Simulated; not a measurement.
Rb$_{2}$PdF$_{6}$:
```
CELL_PARAMETERS angstrom
      0.00000     4.11815     4.11815
      4.11815     0.00000     4.11815
      4.11815     4.11815     0.00000
ATOMIC_POSITIONS crystal
  Rb 0.75000 0.75000 0.75000
  Rb 0.25000 0.25000 0.25000
  Pd 0.00000 0.00000 0.00000
  F  0.76961 0.76961 0.23039
  F  0.23039 0.23039 0.76961
  F  0.23039 0.76961 0.76961
  F  0.76961 0.23039 0.23039
  F  0.76961 0.23039 0.76961
  F  0.23039 0.76961 0.23039
```

Tensor components refer to the Cartesian frame of this cell.

Task: Give the high-frequency dielectric tensor and the Born effective charge tensors of the independent atoms from DFPT, LDA in a plane-wave PAW code.

Result: 
ε∞:
```
2.50  0.00  0.00
0.00  2.50  0.00
0.00  0.00  2.50
```
Z* of atom 1 (Rb), rows: field, columns: displacement, in e:
```
1.26  0.00  0.00
0.00  1.26  0.00
0.00  0.00  1.26
```
Z* of atom 3 (Pd), rows: field, columns: displacement, in e:
```
2.37  0.00  0.00
0.00  2.37  0.00
0.00  0.00  2.37
```
Z* of atom 4 (F), rows: field, columns: displacement, in e:
```
-0.57   0.00   0.00
 0.00  -0.57   0.00
 0.00   0.00  -1.31
```

Space group Fm-3m. The workflow started from a Materials Project entry (that database holds measured and hypothetical structures alike); the Crystallography Open Database files this formula in space group No. 225, but the cells were not matched. Its standing as an ambient phase is unchecked. Symmetry was held in the LDA relaxation; its stability against distortions is not shown here. No spin polarisation was allowed. Scalar-relativistic: spin–orbit coupling is off unless named, which matters more the heavier the elements.

Potentials: the later of the program's two PAW sets.
